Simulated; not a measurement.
Si₃N₄ in space group I-43d (No. 220; N on 16c, Si on 12b) at seven volumes, r²SCAN in a plane-wave PAW code, the cubic cell held fixed and the atoms relaxed at each. One row is withheld.

```json
[
 {"V (Å³/atom)": "8.691", "P (GPa)": "30.39", "gap on the k-mesh (eV)": "4.91"},
 {"V (Å³/atom)": "8.977", "P (GPa)": "?", "gap on the k-mesh (eV)": "?"},
 {"V (Å³/atom)": "9.264", "P (GPa)": "8.84", "gap on the k-mesh (eV)": "4.85"},
 {"V (Å³/atom)": "9.551", "P (GPa)": "0.02", "gap on the k-mesh (eV)": "4.75"},
 {"V (Å³/atom)": "9.837", "P (GPa)": "-7.66", "gap on the k-mesh (eV)": "4.62"},
 {"V (Å³/atom)": "10.124", "P (GPa)": "-14.33", "gap on the k-mesh (eV)": "4.48"},
 {"V (Å³/atom)": "10.410", "P (GPa)": "-20.11", "gap on the k-mesh (eV)": "4.35"}
]
```

Problem. Fit the shown pressures and predict the withheld one.

Solution. P = (3/2)B₀(x^(7/2) − x^(5/2))[1 + (3/4)(B′ − 4)(x − 1)] with x = (V₀/V)^(2/3). Least squares on the six rows gives V₀ = 9.552 Å³/atom, B₀ = 273 GPa, B′ = 3.54. At V = 8.977, x = 1.0423 and P = 18.91 GPa. The run itself gave 18.93 GPa.

Problem. Do the same for the gap.

Solution. A parabola in y = ln(V/V₀) gives E_g = 4.75 + (-3.4)y + (-16)y² eV; at y = -0.0621 that is 4.89 eV. The run gave 4.89 eV.

The workflow started from an entry of the Crystallography Open Database (COD), which files this formula under 4 space groups. It is not the phase usual at ambient conditions (space group No. 176), but a hypothetical one of the willemite-II type, with silicon bonded to four nitrogens. Symmetry was held in the r²SCAN relaxation; whether a distortion lowers the energy is not shown.

Potentials: the later of the program's two PAW sets.
